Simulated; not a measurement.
## Magnetovolume behaviour of CoIr (P-6m2)

```
Co Ir
1.0
     2.67464    0.00000    0.00000
    -1.33732    2.31631    0.00000
     0.00000    0.00000    4.10252
Co Ir
1 1
Cartesian
  0.0000 0.0000 0.0000
  1.3373 0.7721 2.0513
```

The reference geometry is a structure from the Materials Project; nothing is relaxed.

Settings: PBE, 16×16×10 k mesh, Fermi–Dirac smearing of 0.05 eV. PAW means the program on its default frozen-core files; LAPW is all-electron LAPW. Site moments are integrated in spheres about the atoms, whose radii differ between the methods. Start moments of the first PAW run (μB): Co1 2.

The cell shown is scaled evenly to other volumes, and every spin-polarised run starts from the same moments.

```csv
V/V₀,Å³/atom,M PAW (μB/cell),M LAPW (μB/cell),"largest site moment, PAW (μB)",P PAW (GPa),P LAPW (GPa),"F − F(unpolarised), PAW (meV/atom)"
0.66,8.39,0.12,–,0.11,328.4,–,0
0.74,9.40,0.45,0.45,0.42,182.7,182.3,-3
0.8,10.17,0.65,–,0.60,113.2,–,-8
0.86,10.93,0.87,0.87,0.81,65.3,65.1,-16
0.92,11.69,1.23,1.23,1.13,32.9,32.8,-28
0.96,12.20,1.54,1.55,1.39,17.6,17.5,?
1,12.71,1.81,1.81,1.60,5.5,5.4,?
1.04,13.22,2.03,–,1.76,-4.2,–,?
1.1,13.98,2.29,–,1.93,-15.3,–,-115
1.25,15.89,2.59,2.60,2.12,-31.4,-31.4,-199
```

Question: Fill in "F − F(unpolarised), PAW (meV/atom)" for the row "0.96".

Answer: -42.

Question: Fill in "F − F(unpolarised), PAW (meV/atom)" for the row "1".

Answer: -60.

Question: Give the missing entry: row "1.04", column "F − F(unpolarised), PAW (meV/atom)".

Answer: -81.

The moments survive down to the smallest volume, V/V₀ = 0.66 at 328 GPa, where the largest is 0.11 μB. Between V/V₀ = 0.92 and 0.86 the largest moment drops from 1.13 to 0.81 μB.

Question: How fast does the largest site moment change with volume about V₀?

Answer: d ln m/d ln V ≈ ln(1.758/1.393)/ln(1.04/0.96) = 2.91. A value over one marks an itinerant moment that hangs on the bandwidth.

Question: Fit a third-order Birch–Murnaghan equation to the PAW pressures of the magnetic runs between 0.85 and 1.11 V₀. What are the zero-pressure volume and bulk modulus, and what do the unpolarised runs give?

Answer: V = 12.97 Å³/atom (1.021 V₀), B = 245 GPa, B′ = 5.1, with a worst miss of 0.32 GPa. The unpolarised pressures, 63.2, 29.3, 12.6, -0.7, -11.1, -22.7 GPa at V/V₀ = 0.86, 0.92, 0.96, 1, 1.04, 1.1, give 12.68 Å³/atom and 295 GPa, so the moments change the volume by +2.3 %. Cell shape and inner coordinates are held, so these aren't the relaxed crystal's values unless symmetry fixes them.

 The runs typed with the search for lower states off end where their start leads. Spin–orbit coupling is left out although heavy atoms are present. None of this fixes the real material's magnetic order: only patterns that fit the cell were computed, at zero temperature, with a functional that can overstate moments.

Timing: 26 timed runs behind this (inputs of 2 atoms) took 4.5 s to 5.8 min of wall time each (median 29 s), on one thread of Arm Neoverse V2. Launch command: `dft run input.yaml --threads 1 --pin off --max-ram 3072MiB --backend cpu --events-out ev --progress --plain --runs-dir out`. The hosts were shared, and the program was a development build.
